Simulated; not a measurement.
Input file for the program:

Input:
```yaml
crystal:
  lattice:
    - [-4.212342613, 4.212342613, 6.5091312994]
    - [4.212342613, -4.212342613, 6.5091312994]
    - [4.212342613, 4.212342613, -6.5091312994]
  atoms:
    - { symbol: In, position: [0.5, 0.5, 0.0] }
    - { symbol: In, position: [0.0, 0.0, 0.0] }
    - { symbol: In, position: [0.3090399527, 0.8090399527, 0.7882013128] }
    - { symbol: In, position: [0.6909600473, 0.1909600473, 0.2117986872] }
    - { symbol: In, position: [0.8090399527, 0.0208386399, 0.5] }
    - { symbol: In, position: [0.1909600473, 0.9791613601, 0.5] }
    - { symbol: In, position: [0.0208386399, 0.5208386399, 0.2117986872] }
    - { symbol: In, position: [0.9791613601, 0.4791613601, 0.7882013128] }
    - { symbol: In, position: [0.5208386399, 0.3090399527, 0.5] }
    - { symbol: In, position: [0.4791613601, 0.6909600473, 0.5] }
    - { symbol: Bi, position: [0.75, 0.75, 0.0] }
    - { symbol: Bi, position: [0.25, 0.25, 0.0] }
    - { symbol: Bi, position: [0.3429781694, 0.8429781694, 0.1859563387] }
    - { symbol: Bi, position: [0.6570218306, 0.1570218306, 0.8140436613] }
    - { symbol: Bi, position: [0.8429781694, 0.6570218306, 0.5] }
    - { symbol: Bi, position: [0.1570218306, 0.3429781694, 0.5] }
kpoints:
  mp_grid: { grid: [7, 7, 7] }
hamiltonian:
  xc: r2scan
  pseudopotentials: { kind: paw }
scf:
  occupations: { method: gaussian, width: 0.1 }
relax:
  f_tol: 0.002
  max_steps: 60
  cell: { stress_tol: 0.008 }
output: { eigenvalues: true }
```

Output (shortened):

```
Pseudopotential: In, paw, valence charge 13
Pseudopotential: Bi, paw, valence charge 15
Functional definition: r2SCAN
Crystal: 16 atoms, lattice volume = 461.988 Å³
Basis set: ecut = 500 eV, 11731 PW (Γ), exchange–correlation on 288×288×288 points (64 copies of the dense FFT grid, shifted against one another)
Bands: 132, of which v1, the nominal top of the filled ones, is band 110 counted from 1 (109 counted from 0)
Symmetry: 16 space group operations
Space group: I4/mcm (ITA 140), of the structure as read, at distance tolerance 7.7e-5 Å
k-points: 40 of 343
SCF 1 converged in 8 iterations: F = -130583.978132 eV  dr2 = 8.76e-9
relax step   1: F+E_penalty+E_count = -130583.97813232 eV  Δ(F+E_penalty+E_count) = +0.000e0 eV  max|allowed force component| = 2.659e-2 eV/Å  Δτ_max = 0.0000 Å  P = +0.015 GPa  Ω = 461.988 Å³  (8 SCF iters, dr2 threshold 1.00e-7 eV, accepted)
Crystal: 16 atoms, lattice volume = 462.234 Å³
SCF 2 converged in 8 iterations: F = -130583.979274 eV  dr2 = 2.36e-8
relax step   2: F+E_penalty+E_count = -130583.97927426 eV  Δ(F+E_penalty+E_count) = -1.142e-3 eV  max|allowed force component| = 9.775e-3 eV/Å  Δτ_max = 0.0108 Å  P = -0.001 GPa  Ω = 462.234 Å³  energy of the carried Pulay correction = -3.558e-5 eV  (8 SCF …
Crystal: 16 atoms, lattice volume = 462.204 Å³
Basis set: ecut = 500 eV, 11747 PW (Γ), exchange–correlation on 288×288×288 points (64 copies of the dense FFT grid, shifted against one another)
SCF 3 converged in 8 iterations: F = -130583.979597 eV  dr2 = 4.18e-9
relax step   3: F+E_penalty+E_count = -130583.97959707 eV  Δ(F+E_penalty+E_count) = -3.228e-4 eV  max|allowed force component| = 3.113e-3 eV/Å  Δτ_max = 0.0084 Å  P = +0.009 GPa  Ω = 462.204 Å³  energy of the carried Pulay correction = -3.128e-5 eV  (8 SCF …
Crystal: 16 atoms, lattice volume = 463.416 Å³
Basis set: ecut = 500 eV, 11763 PW (Γ), exchange–correlation on 288×288×288 points (64 copies of the dense FFT grid, shifted against one another)
SCF 4 converged in 8 iterations: F = -130583.978878 eV  dr2 = 3.81e-10
relax step   4: F+E_penalty+E_count = -130583.97887847 eV  Δ(F+E_penalty+E_count) = +7.186e-4 eV  max|allowed force component| = 1.536e-2 eV/Å  Δτ_max = 0.0080 Å  P = -0.111 GPa  Ω = 463.416 Å³  energy of the carried Pulay correction = -2.064e-4 eV  (8 SCF …
Crystal: 16 atoms, lattice volume = 462.371 Å³
SCF 5 converged in 10 iterations: F = -130583.979688 eV  dr2 = 2.37e-12
relax step   5: F+E_penalty+E_count = -130583.97968816 eV  Δ(F+E_penalty+E_count) = -9.108e-5 eV  max|allowed force component| = 1.139e-3 eV/Å  Δτ_max = 0.0034 Å  P = -0.004 GPa  Ω = 462.371 Å³  energy of the carried Pulay correction = -5.540e-5 eV  (10 SCF iters, accepted)
Crystal: 16 atoms, lattice volume = 462.406 Å³
Basis set: ecut = 500 eV, 11723 PW (Γ), exchange–correlation on 288×288×288 points (64 copies of the dense FFT grid, shifted against one another)
SCF 6 converged in 8 iterations: F = -130583.979718 eV  dr2 = 1.81e-10
relax step   6: F+E_penalty+E_count = -130583.97971780 eV  Δ(F+E_penalty+E_count) = -2.964e-5 eV  max|allowed force component| = 9.424e-5 eV/Å  Δτ_max = 0.0002 Å  P = +0.000 GPa  Ω = 462.406 Å³  energy of the carried Pulay correction = -6.051e-5 eV  (8 SCF …
Crystal: 16 atoms, lattice volume = 462.406 Å³
SCF 7 converged in 6 iterations: F = -130583.979781 eV  dr2 = 1.11e-12
relax step   7: F+E_penalty+E_count = -130583.97978150 eV  Δ(F+E_penalty+E_count) = -6.370e-5 eV  max|allowed force component| = 9.460e-5 eV/Å  Δτ_max = 0.0000 Å  P = +0.000 GPa  Ω = 462.406 Å³  stress off target by 2.09e-3 GPa  SCF on the basis re-selected …
SCF converged after 6 iterations
Stability not checked: this state was not tested for a lower state beside it, because too few of the mixer's solves of this state at the end of the SCF gave a …
Free energy (F): -130583.979781 eV
Harris-Foulkes:  -130583.979781 eV  (|F-HF|=2.91e-11)
Internal energy: -130583.938250 eV  (E = F + TS)
E sigma→0 (E₀):  -130583.959016 eV
Entropy (-TS):   -0.041532 eV (-2.596 meV/atom)
Fermi energy:    10.170213 eV
--- Per-component energies (eV) ---
  E_band       = -953.465779
  E_kinetic    = 4219.231923
  E_local      = -19688.981774  (includes V_loc(G=0)·N_el)
  E_nonlocal   = 7030.502899
  E_hartree    = 7105.868506
  E_xc         = -2856.243281
  E_vxc        = -2008.729395  (∫ρ·V_xc dr)
  E_paw        = -105949.001030  (= ΣΔE_a)
  E_vpaw       = -4857.894064  (= ΣTr[D̂ρ^β])
  E_aug_tail   = -0.001546  (compensation charges beyond the density's cutoff)
  E_vtau       = 140.669155  (kinetic-family band-sum trace: ∫τ·v_τ [+ j·A + Jᵃ·Aᵃ] dr)
  E_ewald      = -20460.222689
  E_core_change = 14.908742  (= ΣΔE_core)
  E_smearing   = -0.041532  (= −TS)
  E_closure    = 0.000000  (closes the sum)
  Σ components = -130583.979781   (vs F -130583.979781, Δ=0.00e0)
--- Forces (eV/Å), atoms counted from 1 ---
  atom   1  In     0.00000000     0.00000000     0.00000000
  atom   2  In     0.00000000     0.00000000     0.00000000
  atom   3  In     0.00009460     0.00009460     0.00002211
  atom   4  In    -0.00009460    -0.00009460    -0.00002211
  atom   5  In    -0.00009460     0.00009460     0.00002211
  atom   6  In     0.00009460    -0.00009460    -0.00002211
  atom   7  In    -0.00009460    -0.00009460     0.00002211
  atom   8  In     0.00009460     0.00009460    -0.00002211
  atom   9  In     0.00009460    -0.00009460     0.00002211
  atom  10  In    -0.00009460     0.00009460    -0.00002211
  atom  11  Bi     0.00000000     0.00000000     0.00000000
  atom  12  Bi     0.00000000     0.00000000     0.00000000
  atom  13  Bi     0.00000523     0.00000523     0.00000000
  atom  14  Bi    -0.00000523    -0.00000523     0.00000000
  atom  15  Bi    -0.00000523     0.00000523     0.00000000
  atom  16  Bi     0.00000523    -0.00000523     0.00000000
  max |Σ_I F_I| component: 2.28e-17 eV/Å
--- Stress (GPa, compression-positive) ---
       -0.000399       0.000000       0.000000
        0.000000      -0.000399       0.000000
        0.000000       0.000000       0.002094
  P = ⅓ Tr σ = 0.0004 GPa (0.004 kbar)
--- Band table (eV; the first three rows and the last of 40) ---
  k-point 0: bands = ["-13.1679", "-13.1673", "-13.1672", "-13.1668", "-13.1218", "-13.1185", "-13.1144", "-13.1144", "-13.1137", "-13.1137", "-13.1104", "-13.1079", "-13.1066", "-13.1047", "-13.1027", "-13.1027", "-13.0924", "-13.0924", "-13.0923", …
  k-point 1: bands = ["-13.1678", "-13.1673", "-13.1671", "-13.1668", "-13.1217", "-13.1190", "-13.1147", "-13.1144", "-13.1137", "-13.1134", "-13.1099", "-13.1081", "-13.1067", "-13.1047", "-13.1031", "-13.1023", "-13.0924", "-13.0924", "-13.0912", …
  k-point 2: bands = ["-13.1677", "-13.1675", "-13.1670", "-13.1669", "-13.1216", "-13.1195", "-13.1151", "-13.1144", "-13.1136", "-13.1128", "-13.1092", "-13.1082", "-13.1071", "-13.1046", "-13.1040", "-13.1024", "-13.0923", "-13.0923", "-13.0890", …
  k-point 39: bands = ["-13.1680", "-13.1674", "-13.1672", "-13.1667", "-13.1216", "-13.1187", "-13.1145", "-13.1144", "-13.1140", "-13.1140", "-13.1101", "-13.1086", "-13.1067", "-13.1038", "-13.1021", "-13.1021", "-13.0920", "-13.0920", "-13.0917", …
--- Relaxed structure (6 steps of the walk, 5 accepted, 1 SCFs on fresh bases) ---
  F+E_penalty+E_count = -130583.97978150 eV   max|allowed force component| = 9.460e-5 eV/Å   (the final SCF, on the basis selected at the relaxed cell)
  cell:  # Å, volume = 462.4061 Å³
    - [-4.205257392563479, 4.205257392563479, 6.536998845056627]
    - [4.205257392563479, -4.205257392563479, 6.536998845056627]
    - [4.205257392563479, 4.205257392563479, -6.536998845056627]
  atoms:
    - { symbol: In, position: [0.49999999999999994, 0.49999999999999994, 0.0] }
    - { symbol: In, position: [0.0, 0.0, 0.0] }
    - { symbol: In, position: [0.30959215772322035, 0.8095921577232201, 0.7890629751612668] }
    - { symbol: In, position: [0.6904078422767796, 0.19040784227677957, 0.2109370248387332] }
    - { symbol: In, position: [0.8095921577232201, 0.020529182561953574, 0.49999999999999994] }
    - { symbol: In, position: [0.1904078422767796, 0.9794708174380462, 0.49999999999999994] }
    - { symbol: In, position: [0.02052918256195363, 0.5205291825619535, 0.21093702483873314] }
    - { symbol: In, position: [0.9794708174380462, 0.47947081743804637, 0.7890629751612668] }
    - { symbol: In, position: [0.5205291825619535, 0.30959215772322035, 0.4999999999999999] }
    - { symbol: In, position: [0.4794708174380463, 0.6904078422767795, 0.4999999999999999] }
    - { symbol: Bi, position: [0.75, 0.75, 0.0] }
    - { symbol: Bi, position: [0.24999999999999997, 0.24999999999999997, 0.0] }
    - { symbol: Bi, position: [0.344869141789401, 0.844869141789401, 0.18973828357880215] }
    - { symbol: Bi, position: [0.6551308582105989, 0.155130858210599, 0.8102617164211979] }
    - { symbol: Bi, position: [0.844869141789401, 0.6551308582105988, 0.49999999999999994] }
    - { symbol: Bi, position: [0.1551308582105989, 0.344869141789401, 0.4999999999999999] }
```

Cost: around 40 core-minutes (rough) on shared cores.

The workflow started from a Materials Project entry (that database holds measured and hypothetical structures alike); the Crystallography Open Database files this formula in space group No. 140, but the cells were not matched. Its standing as an ambient phase is unchecked. Symmetry was held in the r²SCAN relaxation; its stability against distortions is not shown here. Scalar-relativistic: spin–orbit coupling is off unless named, which matters more the heavier the elements.

Potentials: the later of the program's two PAW sets.

The program is a plane-wave DFT code.
